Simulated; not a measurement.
One crystal and one scan (energy against volume) at two levels, PBE (plane waves to 420 eV, PAW, scalar-relativistic) and PBEsol (plane waves to 420 eV, PAW, scalar-relativistic), each from its own relaxed cell and on its own mesh.

The crystal is VSi2 (space group P6_422); the cell is scaled evenly about its relaxed volume V₀.

The energy includes the smearing's −TS. VSi2 is run without spin polarisation. VSi2 was relaxed with its symmetry unable to fall. With the shape held, the modulus is that of even scaling; a crystal free to change shape is softer. Both scans cover V/V₀ from 0.840 to 1.160.

```json
[
 {"quantity": "Lattice constant a (Å)", "run 1": "4.566", "run 2": "4.523"},
 {"quantity": "Lattice constant c (Å)", "run 1": "6.366", "run 2": "6.320"},
 {"quantity": "Relaxed volume (Å³/atom)", "run 1": "12.77", "run 2": "12.44"},
 {"quantity": "Pressure at the smallest volume (GPa)", "run 1": "44.3", "run 2": "47.5"},
 {"quantity": "Energy cost of the largest compression (meV/atom)", "run 1": "243", "run 2": "254"},
 {"quantity": "Energy cost of the largest expansion (meV/atom)", "run 1": "136", "run 2": "143"},
 {"quantity": "Bulk modulus at fixed cell shape B₀ (third-order Birch-Murnaghan fit) (GPa)", "run 1": "174.4", "run 2": "187.5"},
 {"quantity": "Pressure for 5 % compression (fit) (GPa)", "run 1": "10.0", "run 2": "10.7"}
]
```

Question: Which run is which level?

Answer: Run 1 is PBE, run 2 is PBEsol. PBE gives the higher value for: lattice constant a; lattice constant c; relaxed volume. PBE gives the lower value for: pressure at the smallest volume; energy cost of the largest compression; energy cost of the largest expansion; bulk modulus at fixed cell shape B₀; pressure for 5 % compression.

(Under strain, the slope of the energy per volume gives the stress and its curvature an elastic modulus.)
